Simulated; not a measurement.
Ba2HfO4:
```cif
data_Ba4Hf2O8
_chemical_formula_sum 'Ba4 Hf2 O8'
_space_group_name_H-M_alt 'I4/mmm'
_space_group_IT_number 139
_space_group_name_Hall '-I 4 2'
_cell_length_a 4.16627
_cell_length_b 4.16627
_cell_length_c 13.48205
_cell_angle_alpha 90.000
_cell_angle_beta 90.000
_cell_angle_gamma 90.000
loop_
_atom_site_label
_atom_site_type_symbol
_atom_site_symmetry_multiplicity
_atom_site_Wyckoff_symbol
_atom_site_fract_x
_atom_site_fract_y
_atom_site_fract_z
_atom_site_occupancy
Ba1 Ba 4 e 0.00000 0.00000 0.35236 1
Hf1 Hf 2 a 0.00000 0.00000 0.00000 1
O1 O 4 c 0.00000 0.50000 0.00000 1
O2 O 4 e 0.00000 0.00000 0.15607 1
```
(The calculation used a cell of 7 atoms; values per cell refer to that cell.)

Relaxed at zero pressure with DFT-r²SCAN with PAW potentials.

### Question
The volume is lowered by 6 % and shape and atoms relax at that volume. What pressure results, and how do the axes share the change?

### Answer
8.6 GPa; a -1.9 %, b -1.9 %, c -2.3 %; the energy rises by 25 meV/atom.

### Question
The gap sampled on the k-mesh is 3.86 eV before. And after?

### Answer
3.80 eV.

### Question
Give the new structure.

### Answer

Space group I4/mmm (No. 139); a = 4.086 Å, b = 4.086 Å, c = 13.178 Å, α = 90.00°, β = 90.00°, γ = 90.00°

```
atom  site  symmetry       x       y       z
----  ----  --------  ------  ------  ------
Ba      4e       4mm  0.0000  0.0000  0.3516
Hf      2a     4/mmm  0.0000  0.0000  0.0000
O       4c      mmm.  0.0000  0.5000  0.0000
O       4e       4mm  0.0000  0.0000  0.1583
```

The phase is kept; no other phase was compared at this pressure.

The first step of the workflow began from a Materials Project structure, measured or hypothetical; the Crystallography Open Database copy checked does not list it. Whether it is the stable phase at ambient conditions was not checked. The r²SCAN relaxation kept the symmetry of its start; its stability against distortions is not shown here. The run is not spin-polarised. Spin–orbit coupling is left out wherever it is not named.

Potentials: the later of the program's two PAW sets.
